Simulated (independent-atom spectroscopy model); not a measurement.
# ZrBr₃: microprobe k-ratios

Material: ZrBr₃, density 4.221 g/cm³ (from a DFT-relaxed cell). Simulated microprobe data: single-scattering Monte Carlo (8000 tracks, Dirac elastic cross sections, Joy-Luo stopping), k-ratios against notional pure-element standards, absorption on the way out, no fluorescence or Coster-Kronig feeding. H to Be give no line.

Beam 10 keV at normal incidence, take-off angle 52.5°.

| line | mass share (%) | k-ratio | k / mass fraction | escaping fraction | mean depth (nm) |
| --- | --- | --- | --- | --- | --- |
| Zr Lα | 27.6 | 0.230 | 0.83 | 0.78 | 200 |
| Br Lα | 72.4 | 0.718 | 0.99 | 0.88 | 210 |

Run: 0.49 s of CPU time on 1 thread of Intel(R) Xeon(R) Processor @ 2.60GHz (shared host), peak memory 0.87 GiB. The time includes the standards where they had not yet been cached.
